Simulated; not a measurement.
# Gradients in SnO at several cell volumes

Reference cell: a refined structure from the COD, its atoms then relaxed with PBE in this cell.

```xyz
4
Lattice="3.7986 0.0000 0.0000 0.0000 3.7986 0.0000 0.0000 0.0000 4.8408" Properties=species:S:1:pos:R:3 pbc="T T T"
Sn    1.8993    0.0000    1.1728
Sn    0.0000    1.8993    3.6680
O     0.0000    0.0000    0.0000
O     1.8993    1.8993    0.0000
```

Sites (sets of like atoms) are named by element and the number of their first atom in this list.

Computed with an electronic-structure code: DFT, PBE, plane waves and PAW, scalar-relativistic, 420 eV cutoff, Γ-centred 12×12×10 k-points, Fermi–Dirac smearing 0.05 eV.

The cell is scaled uniformly, and the ions relax again at each size.

V_zz in 10²¹ V/m²:

| V/V₀ | Sn V_zz (η) | O V_zz (η) |
| --- | --- | --- |
| 0.94 | -18.41 (0.00) | 1.88 (0.00) |
| 0.96 | -18.28 (0.00) | 1.44 (0.00) |
| 1.00 | -17.72 (0.00) | 0.68 (0.00) |
| 1.04 | -16.87 (0.00) | 0.044 (0.00) |
| 1.06 | -16.39 (0.00) | -0.24 (0.00) |

**Question.** One more run gives Sn -18.05 (0.00), O 1.04 (0.00). At which V/V₀ was it made?

**Answer.** V/V₀ = 0.98. Sn changes steadily, and interpolating it between the rows gives 0.976. Logarithmic slopes d ln|V_zz|/d ln V over the series, for the sites that change steadily: Sn -1.0. Point charges on a uniformly scaled lattice would give −1; atoms that shift within the cell as it changes, and charge that moves in the bonds, make the difference.

The run finds no gap above 0.1 eV (a metal, or nearly one), so the gradients can move by 10 % or more with the k-mesh. Without spin–orbit coupling (the program notes it for Sn) the gradients can shift by some per cent, and by up to a factor of two, as the program warns. Semilocal functionals make gaps too small and can close them, so the real compound need not be a metal.

Time and hardware: 7 timed runs behind this (inputs of 4 atoms) needed 27 to 35 s of wall time each (median 30 s), on one thread of Intel Xeon 6975P-C (Granite Rapids). Launch command: `dft run input.yaml --threads 1 --pin off --max-ram 3072MiB --backend cpu --events-out ev --progress --plain --runs-dir out`. The hosts were shared with other jobs. The program was a development build.
